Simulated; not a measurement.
A plane-wave DFT run (scalar-relativistic PAW potentials unless the input names others): input and command.

```yaml
crystal:
  lattice:
    - [4.6178296239, 0.0, 0.0]
    - [0.0, -4.6178296239, 0.0]
    - [0.0, 0.0, -4.6178296239]
  atoms:
    - { symbol: Mn, position: [0.0, 1.0, 1.0], spin: 2.14 }
    - { symbol: Zr, position: [0.5, 0.5, 1.0] }
    - { symbol: Zr, position: [0.5, 1.0, 0.5] }
    - { symbol: Zr, position: [0.0, 0.5, 0.5] }
    - { symbol: C, position: [0.5, 0.0, 0.0], spin: -0.043 }
    - { symbol: C, position: [0.0, 0.5, 0.0], spin: -0.043 }
    - { symbol: C, position: [0.0, 0.0, 0.5], spin: -0.043 }
    - { symbol: C, position: [0.5, 0.5, 0.5], spin: -0.043 }
basis:
  ecutwfc: 420
kpoints:
  mp_grid: { grid: [8, 8, 8], kspacing: 0.3 }
hamiltonian:
  xc: pbe
scf:
  occupations: { method: gaussian, width: 0.1 }
  max_iter: 100
output:
  forces: true
  eigenvalues: true
  stress: true
magnetization:
  spin_polarized: true
```

```bash
dft run input.yaml --threads 1 --pin off --max-ram 2560MiB --backend cpu --events-out ev --progress --plain --runs-dir out
```

Q: What is wrong with this input?

A: The program refuses it, because of a mesh typed together with a spacing (kpoints.mp_grid.kspacing: not typed → 0.3). Without that key it is accepted.

Abridged log:
```
Error: invalid value for `kpoints.mp_grid.kspacing`: mutually exclusive with `grid` — set one or the other
```